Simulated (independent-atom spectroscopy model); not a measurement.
# X-ray reflectivity of MgF₂ / Si

Calculated: specular X-ray reflectivity by Parratt recursion with Névot-Croce roughness and Henke factors; no beam divergence or background; θ is the grazing angle of incidence, not 2θ. Photon energy 6930.3 eV; layers from the top.

```
layer  density (g/cm³)  thickness (nm)  roughness of its top (nm)
 MgF₂             2.94            36.8                       0.67
   Si             2.33       substrate                        0.8
```

```tsv
θ (°)	log₁₀ R
0.08	0.00
0.11	0.00
0.14	-0.01
0.17	-0.01
0.2	-0.01
0.23	-0.02
0.26	-0.03
0.29	-0.19
0.32	-1.10
0.35	-1.00
0.38	-1.46
0.41	-1.73
0.44	-1.64
0.47	-1.87
0.5	-2.25
0.53	-2.22
0.56	-2.19
0.59	-2.40
0.62	-2.72
0.65	-2.68
0.68	-2.62
0.71	-2.78
0.74	-3.07
0.77	-3.11
0.8	-3.01
0.83	-3.09
0.86	-3.34
0.89	-3.49
0.92	-3.38
0.95	-3.38
0.98	-3.56
1.01	-3.79
1.04	-3.76
1.07	-3.68
1.1	-3.78
1.13	-4.01
1.16	-4.11
1.19	-4.01
1.22	-4.01
1.25	-4.18
1.28	-4.39
1.31	-4.36
1.34	-4.29
1.37	-4.37
1.4	-4.58
1.43	-4.68
1.46	-4.60
1.49	-4.59
1.52	-4.74
1.55	-4.93
```

The reflectivity stays below one half from 0.32° on. Away from its ends the grid shows 10 minima deeper than 0.02 in log₁₀ R, and log₁₀ R is -4.9 at 1.55°.
